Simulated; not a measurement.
### Question
Ti₂Cu (MoSi2 or CaC2 type, I4/mmm) is relaxed with the unnamed program at the r²SCAN level (PAW). What lattice parameters of the conventional cell result?

### Answer
a = 2.922 Å, c = 10.682 Å.

### Question
Give the free coordinates with the occupied sites.

### Answer
In one choice of origin and axes:

| atom | site | symmetry | x | y | z |
|---|---|---|---|---|---|
| Ti | 4e | 4mm | 0.0000 | 0.0000 | 0.3387 |
| Cu | 2a | 4/mmm | 0.0000 | 0.0000 | 0.0000 |

The workflow started from a Materials Project entry (that database holds measured and hypothetical structures alike); the Crystallography Open Database copy checked does not list it. With Ti and Cu taken as one species the cell has the higher symmetry I4/mmm, so it may be an ordered model of a mixed-site phase. Its standing as an ambient phase is unchecked. The cell was relaxed with r²SCAN under the symmetry of its start; its stability against distortions is not shown here. The run is not spin-polarised. Axis ratios of metals converge slowly with the k-mesh, so a and c are less sure than the volume.

Potentials: the later of the program's two PAW sets.
